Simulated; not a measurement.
In the unnamed program at the PBEsol level (PAW), Re in the dhcp (α-La type) structure (P6_3/mmc) relaxes to a = 2.751 Å, c = 8.875 Å. Re on 2a has 12 nearest neighbours from 2.73 Å (cuboctahedral); Re on 2c has 12 nearest neighbours from 2.73 Å (anticuboctahedral).

Electronic character: metallic (no gap). Gap from PBEsol with spin–orbit coupling: none (metallic).

An equation-of-state fit gives a bulk modulus of 390 GPa. The relaxed-ion elastic constants in GPa are C11 = 667, C12 = 280, C13 = 227, C33 = 717, C44 = 184. The elastic constants imply a Debye temperature near 416 K. The highest mode at Γ lies at 178 cm⁻¹.

The workflow started from a Materials Project entry (that database holds measured and hypothetical structures alike). Its sites differ from those of the usual phase in this space group: another stacking or structure type. The cell was relaxed with PBEsol under the symmetry of its start; its stability against distortions is not shown here. No spin polarisation was allowed. As this level gives no gap, shear constants depend on the k-mesh and smearing (Fermi–Dirac, 0.1 eV here). As this level gives no gap, phonon frequencies hold no LO–TO term and depend on the k-mesh and smearing (Fermi–Dirac, 0.1 eV here). Axis ratios of metals converge slowly with the k-mesh, so a and c are less sure than the volume. On the denser mesh and wider smearing of the elastic run this cell carries a stress of 0.5 GPa. Spin–orbit coupling is left out wherever it is not named.

Potentials: the earlier of the program's two PAW sets. The files were generated under PBE; for other functionals the program regenerates the frozen cores, and for LDA and PBEsol the local potential too.
